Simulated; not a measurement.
## AcP (CsCl-type structure)

Computed with an electronic-structure code (plane waves, PAW, 600 eV cutoff): PBEsol, scalar-relativistic, no spin polarisation, Γ-centred 8×8×8 mesh, 0.05 eV Gaussian smearing. The datasets are the program's generated set soft_2.

```
Ac P
1.0
     3.71307    0.00000    0.00000
     0.00000    3.71307    0.00000
     0.00000    0.00000    3.71307
Ac P
1 1
Direct
  0.00000 0.00000 0.00000
  0.50000 0.50000 0.50000
```

The start was a prototype's sites filled with these elements, not a measured cell.

Problem. Which orbitals carry the states at the Fermi level, and how many states are there?

Solution. Within 0.1 eV of it: P 3p 52 %, Ac 6d 33 %, Ac 5f 12 % (shares among the projected shells). The density of states at the Fermi level is about 0.39 states/eV per cell, averaged over 0.3 eV.

Density of states (tetrahedra, averaged over 0.4 eV; states/eV per cell of 2 atoms; energy in eV from the Fermi level; projections on Löwdin-orthogonalised atomic orbitals, summed over sites):

```
    E  total  Ac 5f  Ac 6d  P 3p  Ac 7s  P 3s
-4.45   0.00   0.00   0.00  0.00   0.00  0.00
-4.05   0.14   0.00   0.04  0.07   0.03  0.00
-3.65   0.61   0.01   0.22  0.29   0.05  0.01
-3.25   1.18   0.05   0.39  0.58   0.09  0.01
-2.85   2.37   0.14   0.69  1.23   0.17  0.02
-2.45   1.65   0.12   0.45  0.89   0.09  0.03
-2.05   1.20   0.10   0.31  0.68   0.03  0.03
-1.65   1.56   0.15   0.34  0.95   0.01  0.03
-1.25   1.60   0.13   0.38  0.96   0.03  0.03
-0.85   1.66   0.11   0.49  0.95   0.03  0.02
-0.45   2.65   0.22   0.50  1.82   0.03  0.02
-0.05   0.50   0.06   0.13  0.29   0.00  0.00
 0.35   0.66   0.05   0.45  0.14   0.02  0.00
 0.75   1.02   0.06   0.80  0.10   0.03  0.00
 1.15   1.56   0.10   1.21  0.14   0.05  0.01
 1.55   0.93   0.11   0.68  0.07   0.05  0.00
 1.95   0.69   0.13   0.42  0.04   0.07  0.00
 2.35   0.71   0.17   0.41  0.03   0.06  0.01
 2.75   1.40   0.40   0.77  0.05   0.08  0.02
 3.15   2.71   0.79   1.39  0.11   0.11  0.13
 3.55   3.32   1.09   1.47  0.18   0.12  0.21
 3.95   2.98   1.30   1.05  0.21   0.08  0.11
 4.35   3.63   2.08   0.91  0.22   0.07  0.10
 4.75   4.23   3.07   0.59  0.19   0.05  0.10
 5.15   3.29   2.48   0.38  0.15   0.04  0.10
 5.55   2.83   1.98   0.41  0.15   0.02  0.14
 5.95   5.91   4.24   0.72  0.37   0.08  0.31
```

Formal charges Ac³⁺, P³⁻ balance and leave closed shells on every ion, yet the run finds no gap: the anions' valence bands overlap the cations' empty bands by 0.5 eV on the mesh. A better functional would shrink the overlap, but with one this large it would likely leave a semimetal or metal.

Spin–orbit coupling, which matters for such heavy elements, is left out.

Timing: a run of the PBEsol single point behind this (2 atoms in its input) took 3 s of wall time on 4 threads (processor not recorded). The program was a development build.
